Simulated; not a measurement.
Screening note. A thin piezoelectric film on a fast substrate raises the frequency that a given finger pitch reaches and keeps the wave at the surface.

The reference row is 4H-SiC. Isotropic (polycrystal) averages. Wavelength 1.2 μm (twice a pitch of 0.6 μm); target 3.5 GHz. All rows have a gap at this level.

Methods, by column: v_l, v_t: PBE, elastic tensor, Hill average; density: PBE, relaxed cell.

Runs started from generated or typed cells of the structure named: CaF2. Spin–orbit coupling is left out unless named.

Definitions used: ν = (v_l² − 2v_t²)/(2(v_l² − v_t²)); v_R ≈ v_t (0.87 + 1.12ν)/(1 + ν); f = v_R/wavelength; pitch = v_R/2f.

```csv
crystal,v_l (km/s),v_t (km/s),density (g/cm³),Poisson ratio,Rayleigh speed (km/s),frequency (GHz),pitch for the target (nm)
CaO (rock salt),7.87,4.74,3.30,___,___,___,___
NaF (rock salt),5.60,3.32,2.68,___,___,___,___
CaF2 (fluorite),6.43,3.49,3.10,___,___,___,___
"4H-SiC, reference",12.05,7.64,3.17,0.164,6.916,5.76,988
```

### Question
Fill in the missing entries.

### Answer

- CaO: ν = (7.87² − 2 × 4.74²)/(2 × (7.87² − 4.74²)) = 0.215; v_R = 4.74 × (0.87 + 1.12 × 0.215)/(1 + 0.215) = 4.333 km/s; f = 4.333/1.2 = 3.61 GHz; pitch for the target: 500 × 4.333/3.5 = 619 nm.
- NaF: ν = (5.60² − 2 × 3.32²)/(2 × (5.60² − 3.32²)) = 0.229; v_R = 3.32 × (0.87 + 1.12 × 0.229)/(1 + 0.229) = 3.043 km/s; f = 3.043/1.2 = 2.54 GHz; pitch for the target: 500 × 3.043/3.5 = 435 nm.
- CaF2: ν = (6.43² − 2 × 3.49²)/(2 × (6.43² − 3.49²)) = 0.291; v_R = 3.49 × (0.87 + 1.12 × 0.291)/(1 + 0.291) = 3.233 km/s; f = 3.233/1.2 = 2.69 GHz; pitch for the target: 500 × 3.233/3.5 = 462 nm.

By Rayleigh speed (highest first): 4H-SiC (6.916 ± 0.35), CaO (4.333 ± 0.23), CaF2 (3.233 ± 0.18) ≈ NaF (3.043 ± 0.16). The ± follows from allowances picked for this note (v_l 5 %, v_t 5 %, 3 % for the model), carried to first order and added in quadrature; ≈ joins neighbours closer than their two ± added in quadrature. On this figure 0 of 3 candidates do clearly better than the reference.

Single-crystal speeds depend on cut and direction, and the film changes the speed. Where several phases of a formula are at hand, those over 0.1 eV/atom above the lowest were not drawn (by r²SCAN where it compared them, else by the largest value; a layered or molecular lowest phase counts only with a dispersion term); other phases could lie lower still. The rows are a sample of crystals with v_t over 3 km/s, picked without regard to agreement with measurement. Limits of the draw: gap over 0.3 eV, v_l over 1.45 v_t, v_t over 3 km/s; for moduli and speeds, an anisotropy index under 2.5, no layered crystals; no unfamiliar magnets, and cubic perovskites only if shown or known to be stable. As a rule kept out of such tables: 4f compounds, open-shell compounds run without a Hubbard term, cells found unstable in the tests at hand, cells close to a higher symmetry, and runs set to a pressure or over 12 % in volume from the crystal's fullest run.
